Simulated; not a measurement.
NiC (rock salt, Fm-3m) at seven volumes, the unnamed program at the PBEsol level (PAW), scaled uniformly. One row is withheld.

```tsv
V (Å³/atom)	P (GPa)
7.390	33.38
7.634	?
7.878	9.34
8.121	-0.01
8.365	-7.95
8.608	-14.69
8.852	-20.38
```

**Question.** Fit the shown pressures and predict the withheld one.

**Answer.** Third-order Birch–Murnaghan: P = (3/2)B₀(x^(7/2) − x^(5/2))[1 + (3/4)(B′ − 4)(x − 1)] with x = (V₀/V)^(2/3). Least squares on the six rows gives V₀ = 8.121 Å³/atom, B₀ = 286.7 GPa, B′ = 4.46. At V = 7.634, x = 1.0421 and P = 20.36 GPa. The run itself gave 20.37 GPa.

The start of the workflow was typed in or built on a structure type; neither database checked (COD, Materials Project) lists it. Its standing as an ambient phase is unchecked. The PBEsol relaxation kept the symmetry of its start; whether a distortion lowers the energy is not shown. The workflow began spin-polarised and lost its moments. Its formation energy is positive at this level, so the cell may be metastable or incomplete.

Potentials: the earlier of the program's two PAW sets. The files were generated under PBE; for other functionals the program regenerates the frozen cores, and for LDA and PBEsol the local potential too.
